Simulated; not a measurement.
NaCuO$_{2}$ in space group C2/m (No. 12; Na on 2c, Cu on 2a, O on 4i) at seven volumes, PBEsol in a plane-wave PAW code, shape and atoms relaxed at each. One row is withheld.

```json
[
 {"V (Å³/atom)": "10.513", "P (GPa)": "5.84", "gap on the k-mesh (eV)": "0.43"},
 {"V (Å³/atom)": "10.860", "P (GPa)": "3.58", "gap on the k-mesh (eV)": "0.45"},
 {"V (Å³/atom)": "11.207", "P (GPa)": "1.68", "gap on the k-mesh (eV)": "0.47"},
 {"V (Å³/atom)": "11.553", "P (GPa)": "0.00", "gap on the k-mesh (eV)": "0.48"},
 {"V (Å³/atom)": "11.900", "P (GPa)": "-1.51", "gap on the k-mesh (eV)": "0.49"},
 {"V (Å³/atom)": "12.246", "P (GPa)": "?", "gap on the k-mesh (eV)": "?"},
 {"V (Å³/atom)": "12.593", "P (GPa)": "-3.91", "gap on the k-mesh (eV)": "0.50"}
]
```

Task: Fit the shown pressures and predict the withheld one.

Result: P = (3/2)B₀(x^(7/2) − x^(5/2))[1 + (3/4)(B′ − 4)(x − 1)] with x = (V₀/V)^(2/3). Least squares on the six rows gives V₀ = 11.549 Å³/atom, B₀ = 52.6 GPa, B′ = 3.51. At V = 12.246, x = 0.9617 and P = -2.78 GPa. The run itself gave -2.81 GPa.

Task: Do the same for the gap.

Result: A parabola in y = ln(V/V₀) gives E_g = 0.48 + (0.4)y + (-2)y² eV; at y = 0.0586 that is 0.50 eV. The run gave 0.50 eV.

The workflow started from a Materials Project entry (that database holds measured and hypothetical structures alike); the Crystallography Open Database files this formula in space group No. 12, but the cells were not matched. Whether it is the stable phase at ambient conditions was not checked. The cell was relaxed with PBEsol under the symmetry of its start; its stability against distortions is not shown here. No spin polarisation was allowed. No Hubbard U is applied.

Potentials: the later of the program's two PAW sets.
